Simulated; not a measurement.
C2N:
```xyz
18
Lattice="8.3209 0.0000 0.0000 -4.1604 7.2061 0.0000 0.0000 0.0000 26.0000" Properties=species:S:1:pos:R:3 pbc="T T F"
C      1.4484     4.7922    13.0000
C      0.7139     6.0643    13.0000
C     -0.7139     6.0643    13.0000
C     -1.4484     4.7922    13.0000
C     -0.7345     3.5557    13.0000
C      0.7345     3.5557    13.0000
C      5.6088     2.4139    13.0000
C      4.8949     3.6504    13.0000
C      3.4260     3.6504    13.0000
C      2.7121     2.4139    13.0000
C      3.4466     1.1418    13.0000
C      4.8743     1.1418    13.0000
N      2.7542     0.0000    13.0000
N      1.3771     2.3852    13.0000
N     -1.3771     2.3852    13.0000
N      5.5667     0.0000    13.0000
N      2.7834     4.8209    13.0000
N     -2.7834     4.8209    13.0000
```
Free-standing layer in the xy plane with vacuum along z and no interaction between images.

Relaxed with PBE.

All from PBE in a plane-wave PAW code, unless another level is named. Give the ionisation potential (Kohn–Sham).

6.10 eV.

And the electron effective mass, in the valley at Γ?

0.37 mₑ.

And the electron affinity (Kohn–Sham)?

4.39 eV.

Space group P6/mmm (holey C2N-type). The layer was typed in or built on a layer type; whether it exists free-standing was not checked. It is flat by the symmetry kept. The cell was relaxed with PBE under the symmetry of its start; its stability against distortions is not shown here.

Potentials: the later of the program's two PAW sets.

Edges and masses are those of Kohn–Sham bands, whose gap is no quasiparticle gap.
